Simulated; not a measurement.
The end point of a relaxation of Ge. These are PBEsol (plane waves to 420 eV, PAW, scalar-relativistic) values and carry that method's errors.

```cif
data_Ge2
_chemical_formula_sum 'Ge2'
_space_group_name_H-M_alt 'P 1'
_space_group_IT_number 1
_cell_length_a 3.88098
_cell_length_b 3.88098
_cell_length_c 3.88098
_cell_angle_alpha 97.482
_cell_angle_beta 97.482
_cell_angle_gamma 137.694
loop_
_space_group_symop_operation_xyz
  'x, y, z'
loop_
_atom_site_label
_atom_site_type_symbol
_atom_site_fract_x
_atom_site_fract_y
_atom_site_fract_z
_atom_site_occupancy
Ge1 Ge 0.75000 0.25000 0.50000 1
Ge2 Ge 0.00000 0.00000 0.00000 1
```

Task: Find the space group and the Wyckoff positions (tolerance 0.01 Å).

Result: Space group I4₁/amd, origin choice 1 (No. 141); a = 5.119 Å, b = 5.119 Å, c = 2.801 Å, α = 90.00°, β = 90.00°, γ = 90.00°

```
atom  site  symmetry       x       y       z
----  ----  --------  ------  ------  ------
Ge      4a      -4m2  0.0000  0.0000  0.0000
```

This is the AFLOW prototype A_tI4_141_a (A5, as in Sn).

Task: Give the shortest distances between elements (the closest pairs, up to four, under 3.6 Å).

Result: Ge–Ge 2.65 Å.

```yaml
volume_per_atom: 18.35 Å³
band_gap: zero (metallic)
Density of states at the Fermi level: about 0.40 states/eV/atom (0.05 eV Fermi–Dirac broadening, 19×19×19 k-mesh)
```

No spin polarisation in the result.

The run could not lose the symmetry of its start.

All atoms sit on sites fixed by symmetry, so only the cell could relax.

The relaxed structure has the type that Ge is known to take under pressure; here it was relaxed at zero pressure, from a generated start.
